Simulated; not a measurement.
InGaN2 as one 4-atom ordering (P3m1) on the wurtzite lattice (r2SCAN geometry), in the program:

```
Ga In N
1.0
     3.35939    0.00000    0.00000
    -1.67969    2.90931    0.00000
     0.00000    0.00000    5.50480
Ga In N
1 1 2
Cartesian
  0.0000 1.9395 0.0133
  1.6797 0.9698 2.7539
  0.0000 1.9395 1.9360
  1.6797 0.9698 4.9302
```

G0W0@r2SCAN with 295 empty bands, a screening cutoff of 180 eV and a 6×6×4 mesh (PAW, contour deformation) gives 1.153 eV over the mesh points, from an r2SCAN gap of 0.667 eV; it sums over 313 bands with 313 plane waves in the screening and a wave cutoff of 500 eV. The G0W0 figures hold for the stated bands, cutoff and mesh and aren't extrapolated. The cell comes from a prototype generator: it can be a known phase or a hypothetical one. Spin polarisation is off.

Question: Another run gave a Kohn-Sham gap of 0.667 eV and a G0W0 gap of 1.147 eV, summing over 590 bands with 537 plane waves in the screening and a wave cutoff of 500 eV. What was changed?

Answer: Empty bands 572, screening cutoff 260 eV. The counts of bands and plane waves show that both rose or fell; the cutoff follows only within a few eV.

Question: Estimate the gap with starting point PBE, with them a wave cutoff of 420 eV.

Answer: 0.866 eV (-0.287 eV), from a Kohn-Sham gap of 0.351 eV.

Question: Estimate the gap with starting point HSE06, with them a wave cutoff of 420 eV.

Answer: 1.641 eV (+0.488 eV), from a Kohn-Sham gap of 1.411 eV.

Question: Estimate the gap with potentials of the kind norm-conserving, with them a wave cutoff of 1252 eV.

Answer: 1.243 eV (+0.090 eV), from a Kohn-Sham gap of 0.700 eV.

Spin-orbit coupling is left out.

With a shallow d shell on the cation, G0W0 converges slowly in bands and cutoff, so these values are in doubt.

Timing: 5 timed runs behind this (inputs of 4 atoms) needed 17 to 61 s of wall time each (median 32 s), on one NVIDIA H100 GPU, with 2 threads of AMD EPYC 7R13 (Zen 3). The hosts were shared with other jobs. The program was a development build.
